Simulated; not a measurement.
According to PBE in a plane-wave PAW code, AlCo in the rock salt structure (Fm-3m) relaxes to a = 4.788 Å. Co has 6 nearest neighbours from 2.39 Å (octahedral); Al has 6 nearest neighbours from 2.39 Å (octahedral). Its formation energy from the elements is 0.25 eV/atom, with no fitted shifts.

Electronic character: metallic (no gap). The magnetic state found is non-magnetic (starting moments vanished).

An equation-of-state fit gives a bulk modulus of 120 GPa.

The start of the workflow was typed in or built on a structure type; neither database checked (COD, Materials Project) lists it. Whether it is the stable phase at ambient conditions was not checked. The PBE relaxation kept the symmetry of its start; its stability against distortions is not shown here. The workflow began spin-polarised and lost its moments. Its formation energy is positive at this level, so the cell may be metastable or incomplete. The references are the lowest solids computed at this level, not always the standard phases.

Potentials: the earlier of the program's two PAW sets.
